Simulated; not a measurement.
A distorted cell of TiH$_{2}$ (space group I4/mmm):

```xyz
3
Lattice="-1.6327 1.6327 2.1529 1.6327 -1.6327 2.1529 1.6327 1.6327 -2.1529" Properties=species:S:1:pos:R:3 pbc="T T T"
Ti     0.0000     0.0000     0.0000
H      1.6327     0.0000     1.0765
H      0.0000     1.6327     1.0765
```

Computed with PBE (plane waves to 420 eV, PAW, scalar-relativistic). k mesh 20×20×20 (Γ-centred), Fermi-Dirac smearing 0.05 eV. Energies are smeared free energies. Stress and pressure are positive under compression. This is one of several known forms of TiH2; the measured ambient cells at hand have space group No. 225. TiH2 is run without spin polarisation. TiH2 was relaxed with its symmetry unable to fall.

Problem. Give the stress tensor in GPa and the pressure.

Solution. 
```
   -8.0      0.0      0.0
    0.0     -8.0      0.0
    0.0      0.0     -7.2
```
The pressure, a third of the trace, is -7.7 GPa.

Problem. It is the relaxed cell scaled evenly to V/V₀ = 1.064, atoms relaxed where free. What is its energy relative to the relaxed cell?

Solution. 12 meV/atom.

(Under strain, the slope of the energy per volume gives the stress and its curvature an elastic modulus.)
